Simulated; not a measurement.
Be2Ru (cubic Laves (MgCu2 type)), relaxed with PBE (plane waves, PAW): a = b = c = 6.1220 Å, α = β = γ = 90.00°.

- ΔH_f (eV/atom): -0.34
- B₀ by P(V) fit (GPa): 208

Task: The same phase is relaxed and computed with r²SCAN in the same code. What are the cell and these values now?

Result: a = 6.099 Å, b = 6.099 Å, c = 6.099 Å, α = 90.00°, β = 90.00°, γ = 90.00°.

ΔH_f (eV/atom): -0.36
B₀ by P(V) fit (GPa): 219

Constructed cells (a structure type filled with these elements, in neither database checked): Be2Ru, cubic Laves (MgCu2 type). All cells were relaxed under the symmetry of their starts (and spin orders); stability against distortions was not tested throughout. Named crystals with no word on spin ran without spin polarisation. Spin–orbit coupling is left out wherever it is not named.

Potentials: the earlier of the program's two PAW sets. The files were generated under PBE; for other functionals the program regenerates the frozen cores, and for LDA and PBEsol the local potential too.

The program is a plane-wave DFT code.

Formation energies count from the lowest solids of the elements computed at the same level, not from gases.
